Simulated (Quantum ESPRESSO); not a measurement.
```
Pb2STe
1.0
    2.22198     1.28286     7.25989
   -2.22198     1.28286     7.25989
    0.00000    -2.56572     7.25989
Te Pb S
1 2 1
Direct
  0.50000   0.50000   0.50000
  0.74172   0.74172   0.74172
  0.25828   0.25828   0.25828
  0.00000   0.00000   0.00000
```
The cell comes from the Materials Project (a computed structure). It is TePb2S in R-3m; whether this form has been observed was not checked. Stability against distortions was not tested.

A lattice sum over point charges, one formal value an element (Te -2, Pb +2, S -2), with no Sternheimer factor, costs far less than a self-consistent run. Taken along the main axis of each site's self-consistent tensor, it gives:

```
site             V along that axis, point charges (a.u.)
---------------  ---------------------------------------
Te (atom 1)                                        0.009
Pb (atoms 2, 3)                                    0.000
S (atom 4)                                        -0.010
```

Problem. How do the values of a PBE PAW density (pw.x of a modified build of Quantum ESPRESSO, JTH datasets) with the all-electron reconstruction of Petrilli and co-workers compare?

Solution. 
```json
[
 {"site": "Te", "Vzz, PAW (a.u.)": "0.667", "PAW over point charges": "77"},
 {"site": "Pb", "Vzz, PAW (a.u.)": "-0.092", "PAW over point charges": "–"},
 {"site": "S", "Vzz, PAW (a.u.)": "-0.202", "PAW over point charges": "20"}
]
```
  Cores are frozen. Against all-electron runs on small test molecules, this scheme's |Vzz| missed by −3 % on S. Te, Pb had no test against all-electron runs. Spin–orbit coupling is left out, a limit on Te, Pb.
